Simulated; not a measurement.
A sheet of C$_{2}$H (diamond (111) sheet of 2 bilayers, P-3m1 in the vacuum cell, 6 atoms) under equal strain ε along x and y, atoms relaxed, the unnamed program at the PBE level (PAW). Strained cells keep size and symmetry, so buckling is not allowed; words on stability below refer to the unstrained layer.

| ε (%) | tension xx (N/m) | gap on the k-mesh (eV) |
|---|---|---|
| -4 | ? | ? |
| -2 | -11.48 | 2.75 |
| 0 | 0.00 | 3.04 |
| 2 | 9.48 | 3.27 |
| 4 | 17.22 | 3.47 |

Question: Fit the shown tensions and predict the withheld one.

Answer: A parabola gives σ = -0.04 + 524.7ε + (-2338)ε² N/m, whose slope estimates C11 + C12. At ε = -0.04 that is -24.77 N/m. The run itself gave -25.25 N/m.

Question: Do the same for the gap, with a straight line.

Answer: E_g = 3.01 + (11.95)ε eV gives 2.53 eV. The run gave 2.41 eV, so a line does not hold over the range.

The layer was typed in or built on a layer type; whether it exists free-standing was not checked. Symmetry was held in the PBE relaxation; its stability against distortions is not shown here.

Potentials: the later of the program's two PAW sets.
